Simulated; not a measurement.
Relaxed candidate structures of AlP:

A. P6/mmm (No. 191), hP2; a = b = 2.6952 Å, c = 5.0358 Å, α = β = 90.00°, γ = 120.00°; Al 1b (0.000, 0.000, 0.500); P 1a (0.000, 0.000, 0.000)

B. F-43m (No. 216), cF8, zinc blende type; a = b = c = 5.4708 Å, α = β = γ = 90.00°; P 4b (0.500, 0.500, 0.500); Al 4c (0.250, 0.250, 0.250)

C. Pmma (No. 51), oP4; a = 3.0801 Å, b = 4.9143 Å, c = 4.7673 Å, α = 90.00°, β = 90.00°, γ = 90.00°; Al 2f (0.250, 0.500, 0.736); P 2e (0.750, 0.000, 0.161)

D. P6₃/mmc (No. 194), hP4, anti-NiAs type (P on the Ni site, Al on the As site); a = 3.543 Å, b = 3.543 Å, c = 6.058 Å, α = 90.00°, β = 90.00°, γ = 120.00°; P 2a (0.000, 0.000, 0.000); Al 2c (0.333, 0.667, 0.250)

E. P4/mmm (No. 123), tP2; a = b = 2.580 Å, c = 5.037 Å, α = β = γ = 90.00°; Al 1d (0.500, 0.500, 0.500); P 1c (0.500, 0.500, 0.000)

Question: Rank these by energy per atom (lowest first), as PBEsol (plane waves to 420 eV, PAW, scalar-relativistic) gives it.

Answer: B (reference), D (+0.41 eV/atom), C (+0.51 eV/atom), A (+0.65 eV/atom), E (+0.73 eV/atom)

Question: Give each candidate's band gap.

Answer: No gap: A, C, D, E. B: 1.45 eV (no spin-orbit coupling).

Probably no minimum, since a slightly shaken restart fell lower: P6/mmm, hP2 (by 0.15 eV/atom, to Pmma).  2 generated cells of layers, chains or molecules, poorly bound without dispersion, are left out. Each run could gain symmetry but not lose that of its start, so entries can be saddle points. From databases, or of a type measured for this composition: F-43m, cF8, zinc blende type; the others are generated cells (placed on structure types, drawn at random, substituted or restacked) that were not matched to a known phase here. Static energies at zero pressure. No spin polarisation in the result.
